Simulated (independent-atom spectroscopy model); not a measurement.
## InCu₆ClO₈: X-ray fluorescence

Material: InCu₆ClO₈, density 5.581 g/cm³ (from a DFT-relaxed cell). Simulated primary fluorescence of a thick homogeneous sample (Sherman equation, xraylib cascade cross sections); no secondary enhancement or detector response. Only a fixed set of main lines is modelled (Kα, Kβ; from Sc Lℓ, Lη, Lα, Lβ1-4,6,15, Lγ1-3; from Gd Mα and Mβ, which are rough), and Siegbahn partners within 80 eV are merged at their weighted mean. Lines under 1 keV or 0.3 % are left out.

Conditions: 12 keV photons, incidence 60°, take-off 40° from the surface.

| energy (keV) | assignment | relative intensity | depth (μm) |
| --- | --- | --- | --- |
| 3.286 | In Lα1,2 | 0.36 | 2.0 |
| 8.041 | Cu Kα1,2 | 100.0 | 7.7 |
| 8.905 | Cu Kβ1,3 | 15.3 | 8.8 |

The depth is the 1/e sampling depth of each line in this geometry.

No peak is listed for Cl, O: its lines are not excited, lie outside the range or fall under the cut.
